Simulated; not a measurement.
Consider the following.

hypothetical Ga (space group Fmmm)

```yaml
crystal:
  lattice:
    - [0.00000, 2.51581, 5.18369]
    - [1.39369, 0.00000, 5.18369]
    - [1.39369, 2.51581, 0.00000]
  atoms:
    - { symbol: Ga, position: [0.87110, 0.87110, 0.12890] }
    - { symbol: Ga, position: [0.12890, 0.12890, 0.87110] }
```

Scan: atom 1 (Ga, nearest neighbour Ga at 2.673 Å; its periodic images, 2.8 Å or more away, move with it) is displaced along Cartesian [111], direction (0.577, 0.577, 0.577) in Cartesian axes, by s. The other atoms stay.

These are PBE-D3(BJ) (plane waves to 420 eV, PAW, scalar-relativistic) values and carry that method's errors. k mesh 16×16×16 (Γ-centred), Fermi-Dirac smearing 0.05 eV. E stands for the smeared free energy. With partly filled bands, energies and forces of such displacements shift with the k mesh and the smearing. Ga was placed on the black-P prototype; in this space group it isn't among the measured cells at hand, so it is a hypothetical phase, unless it forms under other conditions. Ga was relaxed with its symmetry unable to fall. The relaxation of Ga began in Cmce and ended in this group. ΔE is measured from the undisplaced structure.

The scan covers s from -0.270 to 0.270 Å in 11 points.

Problem. Is the energy the same for displacements of ±0.270 Å, and if not, which side lies higher?

Solution. Not even: the negative side lies higher at ±0.270 Å. With its periodic images moving along, the atom's site symmetry in this cell is mm2.

Problem. What is the force constant k = d²E/ds² of this move at s = 0?

Solution. 1.50 eV/Å².

(For displaced atoms, the force is minus the slope of the energy, and its curvature is a force constant, which sets phonon frequencies.)
